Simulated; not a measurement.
Total density of states per atom from the unnamed program at the r²SCAN level (PAW), in 0.25 eV bins, energy from the valence-band maximum:

```
E (eV) | states/eV/atom
    -7.86 |  0.00
    -7.61 |  0.00
    -7.36 |  0.00
    -7.11 |  0.00
    -6.86 |  0.00
    -6.61 |  0.00
    -6.36 |  0.00
    -6.11 |  0.02
    -5.86 |  0.04
    -5.61 |  0.06
    -5.36 |  0.12
    -5.11 | ### 0.69
    -4.86 | ############################## 7.43
    -4.61 | ######### 2.30
    -4.36 | ### 0.78
    -4.11 | ## 0.39
    -3.86 | # 0.16
    -3.61 | # 0.17
    -3.36 | ## 0.49
    -3.11 | ## 0.59
    -2.86 | ### 0.79
    -2.61 | #### 1.02
    -2.36 | ##### 1.30
    -2.11 | #### 1.00
    -1.86 | ### 0.79
    -1.61 | #### 0.98
    -1.36 | ### 0.63
    -1.11 | # 0.17
    -0.86 |  0.05
    -0.61 |  0.02
    -0.36 |  0.01
    -0.11 |  0.00
     0.14 |  0.00
     0.39 |  0.00
     0.64 |  0.00
     0.89 |  0.00
     1.14 |  0.00
     1.39 |  0.00
     1.64 |  0.01
     1.89 | # 0.29
     2.14 | ####### 1.85
     2.39 | ########################### 6.73
     2.64 | #### 1.07
     2.89 | # 0.28
     3.14 | ## 0.38
     3.39 | ### 0.68
     3.64 | ### 0.73
     3.89 | ### 0.76
     4.14 | #### 0.88
     4.39 | #### 0.95
     4.64 | #### 0.89
     4.89 | ### 0.80
     5.14 | ### 0.80
     5.39 | ### 0.76
     5.64 | ### 0.72
     5.89 | ### 0.70
     6.14 | ### 0.65
     6.39 | ### 0.64
```

**Question.** Pick the material that matches.
A) GdHSe, P-6m2 (Gd on 1a, H on 1c, Se on 1f)
B) Cs2VHO4, Cmc2_1 (Pearson symbol oS32)
C) RhSe2, Pa-3 (Rh on 4a, Se on 8c)
D) GdAg, nearly CsCl type

**Answer.** A, GdHSe, P-6m2 (Gd on 1a, H on 1c, Se on 1f). Top 1 eV of the valence band: Se 4p 49 %, H 1s 26 %, Gd 5d 21 %. Bottom 1 eV of the conduction band: Gd 4f 92 %, Gd 5d 6 %. Projections are on Löwdin-orthogonalised atomic valence shells; empty p or d shells of many metals are not among them.

The workflow started from a Materials Project entry (that database holds measured and hypothetical structures alike); the Crystallography Open Database copy checked does not list it. Whether it is the stable phase at ambient conditions was not checked. The r²SCAN relaxation kept the symmetry of its start; whether a distortion lowers the energy is not shown. Spin order of the final state: ferromagnetic, which is not the lowest found: on coarse meshes, three antiferromagnetic orders came out slightly lower in energy, with wider gaps (about 2.0 to 2.2 eV against 1.5 eV). The 4f shell is in the valence, and the state reached may lie above the lowest one. Other orbital occupations within this spin state were not tried. No Hubbard U is applied. Scalar-relativistic: spin–orbit coupling is off unless named, which matters more the heavier the elements.

Potentials: the later of the program's two PAW sets.
